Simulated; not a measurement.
Hf2CF2:
```
CELL_PARAMETERS angstrom
      3.27453     0.00000     0.00000
     -1.63726     2.83582     0.00000
      0.00000     0.00000    37.00000
ATOMIC_POSITIONS crystal
  F  0.33333 0.66667 0.43102
  Hf 0.66667 0.33333 0.46756
  C  0.00000 0.00000 0.50000
  Hf 0.33333 0.66667 0.53244
  F  0.66667 0.33333 0.56898
```
Free-standing layer in the xy plane with vacuum along z and no interaction between images.

Relaxed with PBE. Special points in fractions of this cell's reciprocal vectors: Γ (0.000, 0.000, 0.000); M (0.500, 0.000, 0.000); K (0.333, 0.333, 0.000).

Problem. List the band energies nearest the Fermi level at these points for plane-wave PAW PBE with spin–orbit coupling.

Solution. In eV from the Fermi level; about four levels below and three above (degenerate sets whole), none deeper than 8.9 eV; points with the same levels are listed once.

```tsv
k	below	above
Γ	-3.49 -3.49 -3.47 -3.47	0.07 0.07 0.16 0.16
M	-3.44 -3.44 -2.40 -2.40	2.42 2.42 3.04 3.04
K	-4.78 -4.78 -3.82 -3.82	0.35 0.35 1.05 1.05
```

Space group P-3m1 (M2XT2 MXene (fcc sites)-type). The layer was typed in or built on a layer type; whether it exists free-standing was not checked. The PBE relaxation kept the symmetry of its start; whether a distortion lowers the energy is not shown. No spin polarisation was allowed.

Potentials: the later of the program's two PAW sets.
